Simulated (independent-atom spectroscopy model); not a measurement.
## X-ray reflectivity of SrTiO₃ / GaAs

Calculated: specular X-ray reflectivity by Parratt recursion with Névot-Croce roughness and Henke factors; no beam divergence or background; θ is the grazing angle of incidence, not 2θ. Photon energy 10000 eV; layers from the top.

| layer | density (g/cm³) | thickness (nm) | roughness of its top (nm) |
| --- | --- | --- | --- |
| SrTiO₃ | 4.61 | 13.2 | 0.53 |
| GaAs | 5.32 | substrate | 0.95 |

| θ (°) | log₁₀ R |
| --- | --- |
| 0.1 | -0.01 |
| 0.15 | -0.02 |
| 0.2 | -0.04 |
| 0.25 | -0.53 |
| 0.3 | -1.24 |
| 0.35 | -1.60 |
| 0.4 | -1.96 |
| 0.45 | -2.26 |
| 0.5 | -2.47 |
| 0.55 | -2.64 |
| 0.6 | -2.83 |
| 0.65 | -3.03 |
| 0.7 | -3.21 |
| 0.75 | -3.35 |
| 0.8 | -3.48 |
| 0.85 | -3.62 |
| 0.9 | -3.77 |
| 0.95 | -3.92 |
| 1 | -4.04 |
| 1.05 | -4.15 |
| 1.1 | -4.27 |
| 1.15 | -4.40 |
| 1.2 | -4.53 |
| 1.25 | -4.65 |
| 1.3 | -4.76 |
| 1.35 | -4.87 |
| 1.4 | -4.99 |
| 1.45 | -5.11 |
| 1.5 | -5.23 |
| 1.55 | -5.34 |
| 1.6 | -5.46 |
| 1.65 | -5.57 |
| 1.7 | -5.69 |
| 1.75 | -5.81 |
| 1.8 | -5.93 |
| 1.85 | -6.04 |
| 1.9 | -6.16 |
| 1.95 | -6.28 |
| 2 | -6.40 |
| 2.05 | -6.52 |

The reflectivity stays below one half from 0.25° on. Away from its ends the grid shows no minima deeper than 0.02 in log₁₀ R, and log₁₀ R is -6.5 at 2.05°.
